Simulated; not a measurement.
Mg$_{2}$SnO$_{4}$:
```
CELL_PARAMETERS angstrom
      0.00000     4.29186     4.29186
      4.29186     0.00000     4.29186
      4.29186     4.29186     0.00000
ATOMIC_POSITIONS crystal
  Mg 0.62500 0.62500 0.62500
  Mg 0.12500 0.62500 0.62500
  Mg 0.62500 0.12500 0.62500
  Mg 0.62500 0.62500 0.12500
  Sn 0.25000 0.25000 0.25000
  Sn 0.00000 0.00000 0.00000
  O  0.86725 0.86725 0.86725
  O  0.39825 0.86725 0.86725
  O  0.86725 0.39825 0.86725
  O  0.86725 0.86725 0.39825
  O  0.38275 0.38275 0.38275
  O  0.85175 0.38275 0.38275
  O  0.38275 0.85175 0.38275
  O  0.38275 0.38275 0.85175
```

Plane-wave PAW PBEsol gives a gap of 2.01 eV without spin–orbit coupling, maximum on the K–Γ line, 89 % of the way from K, minimum at Γ.

What happens when spin–orbit coupling is switched on?

The gap hardly moves, to 2.01 eV; maximum at Γ, minimum at Γ.

Give the electron effective mass with spin–orbit coupling.

0.26 mₑ (isotropic).

Give the hole effective mass with spin–orbit coupling, band 1 of 2 at the edge.

2.4 along [100], 5.1 along [110], 7.5 along [111] (mₑ).

Give the hole effective mass with spin–orbit coupling, band 2 of 2 at the edge.

0.44 along [100], 0.40 along [110], 0.39 along [111] (mₑ).

Space group Fd-3m (spinel). The cell is a constructed one: a structure type filled with these elements; the Crystallography Open Database copy checked does not list it. Whether it is the stable phase at ambient conditions was not checked. The cell was relaxed with PBEsol under the symmetry of its start; its stability against distortions is not shown here.

Potentials: the earlier of the program's two PAW sets. The files were generated under PBE; for other functionals the program regenerates the frozen cores, and for LDA and PBEsol the local potential too.
